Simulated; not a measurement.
# YbSi2: settings compared

Launch command:

```bash
dft run input.yaml --threads 1 --pin off --max-ram 2560MiB --backend cpu --events-out ev --progress --plain --runs-dir out
```

Input:

```yaml
crystal:
  lattice:
    - [1.905542, 3.300495, 0.0]
    - [-1.905542, 3.300495, 0.0]
    - [0.0, 0.0, 4.145501]
  atoms:
    - { symbol: Yb, position: [0.0, 0.0, 0.0] }
    - { symbol: Si, position: [0.3333, 0.3334, 0.5] }
    - { symbol: Si, position: [0.6666, 0.6667, 0.5] }
  symmetry: { tolerance: 0.0003 }
kpoints:
  mp_grid: { grid: [5, 5, 4], shift: [0, 0, 0] }
magnetization:
  spin_polarized: false
scf:
  occupations: { method: fermi_dirac }
hamiltonian:
  pseudopotentials: { kind: paw }
  xc: pbe
basis:
  ecutwfc: 420
output:
  forces: true
  stress: true
  eigenvalues: true
```

Origin of the cell: a database entry, scaled a little.

The smearing width isn't typed, so it takes its default of 0.1 eV.

Output of this run (shortened):

```
Warning: the atoms were moved onto the symmetric positions of the space group found under crystal.symmetry.tolerance 3.0e-4 (fractional; no operation is sought that the atoms, as they stand i […]
Pseudopotentials: kind: paw
Pseudopotential: Yb, paw, valence charge 24, recommended cutoff 420 eV (normal), Yb.paw
Pseudopotential: Si, paw, valence charge 4, recommended cutoff 420 eV (normal), Si.paw
Functional definition: PBE
  exchange = pbe_x(kappa = kappa, mu = beta*pi^2/3)
  correlation = pbe_c(beta = beta)
Crystal: 3 atoms, lattice volume = 52.144 Å³
Basis set: ecut = 420 eV, 1009 PW (Γ), exchange–correlation on 54×54×60 points (8 copies of the dense FFT grid, shifted against one another)
Bands: 20, of which v1, the nominal top of the filled ones, is band 16 counted from 1 (15 counted from 0)
Symmetry: 24 space group operations
Space group: P6/mmm (ITA 191), of the structure as read, at distance tolerance 1.1e-3 Å
[… 5 lines left out …]
Initial density: superposition of atomic densities (neutral atoms: chi_scale 0, normalization atom), corrected by the library's trained network
Functional: x = pbe(κ = 0.804, μ = 0.219515), c = pbe(β = 0.066725)
SCF iter   1: F=—  HF=-15067.775048 eV  Δρ=1.63e-3  dr2=1.43e-3
SCF iter   2: F=—  HF=-15067.774134 eV  Δρ=1.30e-3  dr2=6.61e-4
SCF iter   3: F=—  HF=-15067.774033 eV  Δρ=4.13e-4  dr2=8.38e-5
SCF iter   4: F=—  HF=-15067.774046 eV  Δρ=1.03e-4  dr2=7.70e-6
SCF iter   5: F=—  HF=-15067.774045 eV  Δρ=5.20e-5  dr2=1.51e-6
SCF iter   6: F=—  HF=-15067.774045 eV  Δρ=4.75e-5  dr2=1.32e-6
SCF iter   7: F=—  HF=-15067.774045 eV  Δρ=2.78e-5  dr2=4.57e-7
SCF iter   8: F=-15067.774045 eV  HF=-15067.774045 eV  Δρ=8.37e-6  dr2=4.15e-8
SCF 1 converged in 8 iterations: F = -15067.774045 eV  dr2 = 4.15e-8
SCF converged after 8 iterations
Free energy (F): -15067.774045 eV
Harris-Foulkes:  -15067.774045 eV  (|F-HF|=4.54e-8)
Internal energy: -15067.709195 eV  (E = F + TS)
E sigma→0 (E₀):  -15067.741620 eV
Entropy (-TS):   -0.064850 eV (-21.617 meV/atom)
Fermi energy:    13.482070 eV
--- Per-component energies (eV) ---
  E_band       = 120.497537
  E_kinetic    = 451.814926
  E_local      = -6383.361448  (includes V_loc(G=0)·N_el)
  E_nonlocal   = 587.966543
  E_hartree    = 2823.426392
  E_xc         = -281.491970
  E_vxc        = -307.276178  (∫ρ·V_xc dr)
  E_paw        = -8371.780708  (= ΣΔE_a)
  E_vpaw       = 124.520786  (= ΣTr[D̂ρ^β])
  E_aug_tail   = 0.000015  (compensation charges beyond the density's cutoff)
  E_ewald      = -3894.282945
  E_smearing   = -0.064850  (= −TS)
  Σ components = -15067.774045   (vs F -15067.774045, Δ=0.00e0)
--- Forces (eV/Å), atoms counted from 1 ---
  atom   1  Yb     0.000000     0.000000     0.000000
  atom   2  Si     0.000000    -0.000000     0.000000
  atom   3  Si     0.000000     0.000000     0.000000
  max |Σ_I F_I| component: 9.25e-18 eV/Å
--- Stress (GPa, compression-positive) ---
       17.268787       0.000000       0.000000
        0.000000      17.268787       0.000000
        0.000000       0.000000      -0.303454
  P = ⅓ Tr σ = 11.4114 GPa (114.114 kbar)
```

The same input was run again with these changes:

1. `scf.initial_density.chi_scale` default → 0.3; `magnetization` { spin_polarized: false } → { spin_polarized: true } (starts: small); `kpoints.mp_grid.shift` [0, 0, 0] → [0.5, 0.5, 0.5]; typed moments: Yb1 0.2, Si2 0.2, Si3 0.2
2. `hamiltonian.xc` pbe → rpbe
3. `scf.mixing.algorithm` default → broyden; `scf.mixing.beta` default → 0.3; `scf.n_extra_bands` default → 32; `hamiltonian.pseudopotentials` { kind: paw } → { kind: nc, accuracy: standard }
4. `scf.algorithm` default → density_mixing; `hamiltonian.xc` pbe → r2scan; `basis.ecutrho_ratio` default → 9

```tsv
run	end	SCF iterations	P (GPa)	max force component (eV/Å)	moment (μB)	ΔE(σ→0) (meV/atom)
base	converged	8	11.41	0.000	–	0
1	converged	12	10.62	0.008	0.00	11.76
2	converged	8	14.10	0.000	–	–
3	input refused	0	–	–	–	–
4	converged	12	10.48	0.000	–	–
```

Energies are compared only where functional, datasets, charge and starting cell are the same.

Caveats of the base run: f shells without a U or exact exchange are poorly placed; no spin polarisation, so a magnetic state may lie lower; no spin-orbit coupling, though heavy elements are present; the k mesh is coarse if the cell is a metal.

Run 1: a starting moment was lost; the k mesh keeps only part of the crystal's symmetry; typed moments were cut to what the open shells hold.
Run 4: the cutoff lies below the datasets' advice.

The base run ran for 0.9 s on 1 thread of Intel(R) Xeon(R) 6975P-C (Granite Rapids) (shared host), peak memory 0.36 GiB, from the program's own first density.
